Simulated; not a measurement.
BeS:
Space group P6₃/mmc (No. 194); a = b = 3.2710 Å, c = 5.2065 Å, α = β = 90.00°, γ = 120.00°

```json
[
 {"atom": "Be", "site": "2a", "symmetry": "-3m.", "x": "0.0000", "y": "0.0000", "z": "0.0000"},
 {"atom": "S", "site": "2c", "symmetry": "-6m2", "x": "0.3333", "y": "0.6667", "z": "0.2500"}
]
```

Relaxed with PBEsol.

**Question.** Give the optical modes at the zone centre with their infrared activity from DFPT, the unnamed program at the PBEsol level (PAW).

**Answer.** Transverse frequencies, without the LO–TO term; a row sums one degenerate level.

```csv
ω (cm⁻¹),degeneracy,IR ((D/Å)²/amu),activity,symmetry
177i,1,52.65,IR,A2u
19i,2,0.00,IR-inactive,E2u
256,2,0.00,IR-inactive,E2g
281,2,90.60,IR,E1u
349,1,0.00,IR-inactive,B1g
595,1,0.00,IR-inactive,B2u
```

**Question.** How high does the top mode go among those that the LO–TO term moves?

**Answer.** 549 cm⁻¹ for q along x, 549 cm⁻¹ for q along y, 451 cm⁻¹ for q along z.

Space group P6_3/mmc (NiAs type). The start of the workflow was typed in or built on a structure type; neither database checked (COD, Materials Project) lists it. COD files the formula under space group No. 216, so this cell is another polymorph or a model. Whether it is the stable phase at ambient conditions was not checked. The PBEsol relaxation kept the symmetry of its start. At this level the phase is dynamically unstable (imaginary phonons).

Potentials: the earlier of the program's two PAW sets. The files were generated under PBE; for other functionals the program regenerates the frozen cores, and for LDA and PBEsol the local potential too.
